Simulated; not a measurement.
SnSb:
```
SnSb
1.0
    0.00000     3.06769     3.06769
    3.06769     0.00000     3.06769
    3.06769     3.06769     0.00000
Sn Sb
1 1
Direct
  0.00000   0.00000   0.00000
  0.50000   0.50000   0.50000
```

Relaxed with r²SCAN. Special points in fractions of this cell's reciprocal vectors: Γ (0.000, 0.000, 0.000); X (0.500, 0.000, 0.500); U (0.625, 0.250, 0.625); K (0.375, 0.375, 0.750); L (0.500, 0.500, 0.500); W (0.500, 0.250, 0.750).

Q: List the band energies nearest the Fermi level at these points for the unnamed program at the r²SCAN level (PAW).

A: In eV from the Fermi level; about four levels below and three above (degenerate sets whole), none deeper than 8.9 eV; points with the same levels are listed once.

```json
[
 {"k": "Γ", "below": "-2.23 -0.95 -0.95 -0.95", "above": "4.79 4.79 4.79"},
 {"k": "X", "below": "-5.69 -5.41 -3.12 -3.12", "above": "2.84 7.18 7.18"},
 {"k": "U", "below": "-7.31 -4.93 -2.50 -1.73", "above": "4.68 4.73 5.66"},
 {"k": "L", "below": "-8.44 -0.28 -0.28", "above": "0.90 0.90 1.53"},
 {"k": "W", "below": "-7.28 -4.50 -4.50", "above": "1.00 1.85 6.07 6.07"}
]
```

Space group Fm-3m (rock salt). The workflow started from an entry of the Crystallography Open Database (COD), which files this formula under 2 space groups. Whether it is the stable phase at ambient conditions was not checked. The cell was relaxed with r²SCAN under the symmetry of its start; of distortions, only those at the zone centre were tested. Scalar-relativistic: spin–orbit coupling is off unless named, which matters more the heavier the elements.

Potentials: the later of the program's two PAW sets.
